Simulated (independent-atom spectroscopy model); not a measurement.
## Electron backscattering and penetration of Sr₂Ir

Material: Sr₂Ir, density 6.473 g/cm³ (from a DFT-relaxed cell). Monte Carlo simulation with 6000 electron tracks, free-atom Dirac elastic cross sections and the Joy-Luo stopping power; no straggling, secondaries or channelling.

Beam tilt 45° from the normal.

| beam (keV) | backscatter coefficient | mean exit energy / beam energy | depth holding 99 % of tracks (nm) | median deposition depth (nm) | radius holding 90 % of exits (nm) |
| --- | --- | --- | --- | --- | --- |
| 3 | 0.47 | 0.75 | 84 | 21 | 44 |
| 25 | 0.52 | 0.79 | 2000 | 550 | 1200 |
| 30 | 0.53 | 0.79 | 2700 | 750 | 1500 |

Run: 1.8 s of CPU time on 1 thread of Intel(R) Xeon(R) Processor @ 2.60GHz (shared host), peak memory 0.87 GiB.
